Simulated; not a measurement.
Crystals of one structure type (CsCl type), relaxed and computed with an electronic-structure code at the PBE level (PAW).

```tsv
crystal	a (Å)	ΔH_f (eV/atom)	spin order and moments (μB)	B₀ by P(V) fit (GPa)
CoGe	…	…	…	…
GeMo	3.126	0.13	not spin-polarised	185
GeRh	3.076	-0.29	not spin-polarised	173
GePd	3.175	-0.25	not spin-polarised	117
SnGe	3.611	0.22	not spin-polarised	54.8
HfGe	3.352	-0.26	not spin-polarised	116
GeW	3.136	0.41	not spin-polarised	208
GePt	3.189	-0.12	not spin-polarised	145
```

Q: Some entries are withheld; supply them.

A: 
- CoGe, a (Å): 2.930
- CoGe, ΔH_f (eV/atom): -0.02
- CoGe, spin order and moments (μB): ferromagnetic; net 0.41 per atom; largest site about 0.8
- CoGe, B₀ by P(V) fit (GPa): 154

Spin orders computed, not proven ground states: CoGe, CsCl type ferromagnetic. Constructed cells (a structure type filled with these elements, in neither database checked): CoGe, CsCl type; GeMo, CsCl type; GeRh, CsCl type; GePd, CsCl type; SnGe, CsCl type; HfGe, CsCl type; GeW, CsCl type; GePt, CsCl type. All cells were relaxed under the symmetry of their starts (and spin orders); stability against distortions was not tested throughout. Rows with no word on spin ran without spin polarisation. Spin–orbit coupling is left out wherever it is not named.

Potentials: the later of the program's two PAW sets.

Formation energies count from the lowest solids of the elements computed at the same level, not from gases.
